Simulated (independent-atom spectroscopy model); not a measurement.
# Simulated characterisation of Nb₂Co₄O₉

Density 5.774 g/cm³ (from a DFT-relaxed cell); formula mass 566 g/mol; mass fractions Nb 32.9 %, Co 41.7 %, O 25.5 %.

**Core-loss edges.** Simulated for a thin specimen: atoms × partial cross section (first Born approximation, Dirac-Hartree-Slater continuum), single scattering, no white lines or giant resonances. Listed are K, p, d and f edges from 35 to 3200 eV; where a pair is split by more than 0.35 of the window only the lower edge is given, and overlap of windows is ignored.

Conditions: 100 keV beam, collection semi-angle 10 mrad, window 50 eV.

| edge (eV) | assignment | relative intensity | cross section (b) |
| --- | --- | --- | --- |
| 59 | Co M2,3 | 100.0 | 20900 |
| 202 | Nb M4,5 | 32.4 | 13600 |
| 361 | Nb M2,3 | 4.7 | 1980 |
| 532 | O K | 8.6 | 803 |
| 778 | Co L2,3 | 4.4 | 918 |
| 2371 | Nb L3 | 0.041 | 17.3 |

**Electron-excited X-ray lines.** Calculated thin-foil intensities (RBEB ionisation, xraylib yields and rates) for an ideal detector. Only a fixed set of main lines is modelled (Kα, Kβ; from Sc Lℓ, Lη, Lα, Lβ1-4,6,15, Lγ1-3; from Gd Mα and Mβ, which are rough), and Siegbahn partners within 80 eV are merged at their weighted mean. Lines under 0.5 % are left out.

Conditions: 120 keV beam, spectrum up to 40 keV.

```
energy (keV)  assignment  relative intensity
       0.525     O Kα1,2               100.0
       0.678       Co Lℓ                 6.3
       0.693       Co Lη                 1.7
       0.776    Co Lα1,2                71.3
       0.791      Co Lβ1                20.4
       0.866    Co Lβ3,4                 3.9
       1.902       Nb Lℓ                 1.7
       1.996       Nb Lη                0.51
       2.166    Nb Lα1,2                45.5
       2.257      Nb Lβ1                16.3
       2.329    Nb Lβ3,4                 3.7
       2.367   Nb Lβ2,15                 1.1
       2.664    Nb Lγ2,3                0.55
       6.925    Co Kα1,2                78.6
       7.649    Co Kβ1,3                10.6
      16.521      Nb Kα2                 6.2
      16.615      Nb Kα1                11.9
      18.617    Nb Kβ1,3                 3.0
```

**X-ray fluorescence.** Simulated primary fluorescence of a thick homogeneous sample (Sherman equation, xraylib cascade cross sections); no secondary enhancement or detector response. Only a fixed set of main lines is modelled (Kα, Kβ; from Sc Lℓ, Lη, Lα, Lβ1-4,6,15, Lγ1-3; from Gd Mα and Mβ, which are rough), and Siegbahn partners within 80 eV are merged at their weighted mean. Lines under 1 keV or 0.3 % are left out.

Conditions: 22.163 keV photons, incidence 45°, take-off 45° from the surface.

| energy (keV) | assignment | relative intensity | depth (μm) |
| --- | --- | --- | --- |
| 2.166 | Nb Lα1,2 | 0.34 | 1.2 |
| 6.925 | Co Kα1,2 | 16.1 | 9.4 |
| 7.649 | Co Kβ1,3 | 2.7 | 12 |
| 16.521 | Nb Kα2 | 52.0 | 22 |
| 16.615 | Nb Kα1 | 100.0 | 22 |
| 18.617 | Nb Kβ1,3 | 29.1 | 26 |
| 18.952 | Nb Kβ2 | 4.4 | 26 |

The depth is the 1/e sampling depth of each line in this geometry.

**Photoelectron survey.** Simulated survey. Each area is atoms × Dirac-Hartree-Slater cross section × dipole angular factor (unpolarised light) × TPP-2M mean free path, with flat transmission and tabulated elemental binding energies, so there are no chemical shifts. The TPP-2M gap parameter is set to 0, which shortens the paths if the solid is an insulator. Listed are full shells bound by more than 14 eV, with kinetic energy above 150 eV and area above 1 % of the strongest (a doublet is listed only if both partners pass the cuts on binding and kinetic energy, and then whole if its stronger partner passes 1 %); Auger lines and the 2s levels of N, O and F are left out, and shallow levels are bands in real solids.

Conditions: photon energy 1486.7 eV, 60° between source and analyser.

| binding energy (eV) | assignment | relative intensity |
| --- | --- | --- |
| 30.8 | Nb 4p3/2 | 5.4 |
| 32.6 | Nb 4p1/2 | 2.8 |
| 56.4 | Nb 4s | 2.9 |
| 58.9 | Co 3p3/2 | 17.4 |
| 59.9 | Co 3p1/2 | 9.0 |
| 101.0 | Co 3s | 11.4 |
| 202.3 | Nb 3d5/2 | 30.0 |
| 205.0 | Nb 3d3/2 | 20.7 |
| 360.6 | Nb 3p3/2 | 32.4 |
| 376.1 | Nb 3p1/2 | 16.4 |
| 466.6 | Nb 3s | 12.5 |
| 532.0 | O 1s | 68.7 |
| 778.1 | Co 2p3/2 | 100.0 |
| 793.2 | Co 2p1/2 | 50.9 |
| 925.1 | Co 2s | 35.1 |
